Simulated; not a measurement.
**How far is this ZnS3 from the hull?**

Theory: DFT PBE, scalar-relativistic, plane waves, PAW. Settings: cutoff 420 eV, Γ-centred meshes spaced at most about 0.3 Å⁻¹ (2π included), Gaussian smearing. No spin polarisation.

The zero of energy is the elements' standard structures at the same level; no fitted shifts are applied.

All energies are static (0 K, no zero-point motion). No dispersion correction is applied, so the spacing and binding between layers, chains or molecules are poorly described (ZnS3 Pm). The reference form of S is held partly by dispersion forces, which this level lacks.

The competitors are the elements and 1 reference phase of this chemical system (from databases or known types: ZnS), relaxed at the same level; other known phases may be missing.

The candidate was reached from: a relaxed cell, shaken at random and relaxed again.

Space group Pm (No. 6). a = 5.731 Å, b = 6.978 Å, c = 6.140 Å, α = 90.00°, β = 114.92°, γ = 90.00°
```
atom  site  symmetry       x       y       z
  Zn    2c         1  0.8856  0.7536  0.8868
   S    1a         m  0.6292  0.0000  0.6139
   S    1b         m  0.7823  0.5000  0.0834
   S    1a         m  0.9744  0.0000  0.5644
   S    1b         m  0.6518  0.5000  0.3477
   S    1a         m  0.2069  0.0000  0.9398
   S    1b         m  0.9815  0.5000  0.6764
```

Question: Is it stable, and against what?

Answer: Not stable. Its formation energy is -0.116 eV/atom. The lowest competing mixture at this composition is this:

```json
{"phase": "S", "space group": "-", "source": "element", "share of atoms": "0.5000", "ΔE_f (eV/atom)": "-0.0011"}
{"phase": "ZnS", "space group": "F-43m (No. 216)", "source": "COD", "share of atoms": "0.5000", "ΔE_f (eV/atom)": "-0.822"}
```

The lowest database cell of S (-0.0011) lies slightly below the reference, hence the non-zero entry.

The mixture lies at -0.412 eV/atom, and the candidate lies 0.30 eV/atom above it. The candidate matches no cell in the subsets of the Crystallography Open Database and the Materials Project at hand. The margin is far too high for a likely synthesis. It holds S–S units of three or more atoms (shortest 2.05 Å).
